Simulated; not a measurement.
Si₂H₂O₃:
```cif
data_H24O36Si24
_chemical_formula_sum 'Si24 H24 O36'
_space_group_name_H-M_alt 'R-3 :H'
_space_group_IT_number 148
_space_group_name_Hall '-R 3'
_cell_length_a 8.72614
_cell_length_b 8.72614
_cell_length_c 14.57071
_cell_angle_alpha 90.000
_cell_angle_beta 90.000
_cell_angle_gamma 120.000
loop_
_atom_site_label
_atom_site_type_symbol
_atom_site_symmetry_multiplicity
_atom_site_Wyckoff_symbol
_atom_site_fract_x
_atom_site_fract_y
_atom_site_fract_z
_atom_site_occupancy
Si1 Si 18 f 0.11854 0.33684 0.10494 1
Si2 Si 6 c 0.00000 0.00000 0.31462 1
H1 H 18 f 0.00232 0.15486 0.07174 1
H2 H 6 c 0.00000 0.00000 0.21370 1
O1 O 18 f 0.20174 0.09080 0.35227 1
O2 O 18 f 0.00338 0.40938 0.15684 1
```
(The calculation used a cell of 28 atoms; values per cell refer to that cell.)

Relaxed at zero pressure with plane-wave PAW LDA.

Problem. The volume is lowered by 9 % and shape and atoms relax at that volume. What pressure results, and how do the axes share the change?

Solution. 2.3 GPa; a -3.0 %, b -3.0 %, c -3.4 %; the energy rises by 6 meV/atom.

Problem. The gap sampled on the k-mesh is 6.00 eV before. And after?

Solution. 5.88 eV.

Problem. Give the new structure.

Solution. 
Space group R-3, hexagonal axes (No. 148); a = 8.4678 Å, b = 8.4678 Å, c = 14.0808 Å, α = 90.00°, β = 90.00°, γ = 120.00°

```tsv
atom	site	symmetry	x	y	z
Si	18f	1	0.1108	0.3277	0.1028
Si	6c	3.	0.0000	0.0000	0.3080
H	18f	1	0.1493	0.0085	0.0689
H	6c	3.	0.0000	0.0000	0.2041
O	18f	1	0.2072	0.0908	0.3472
O	18f	1	0.4090	0.0060	0.1572
```

The phase is kept; no other phase was compared at this pressure.

The first step of the workflow began from a Materials Project structure, measured or hypothetical; the Crystallography Open Database files this formula in space group No. 148, but the cells were not matched. Whether it is the stable phase at ambient conditions was not checked. The cell was relaxed with LDA under the symmetry of its start; whether a distortion lowers the energy is not shown. A crystal of weakly bound molecules computed without a dispersion correction: the cell and the soft elastic constants depend strongly on that.

Potentials: the later of the program's two PAW sets.
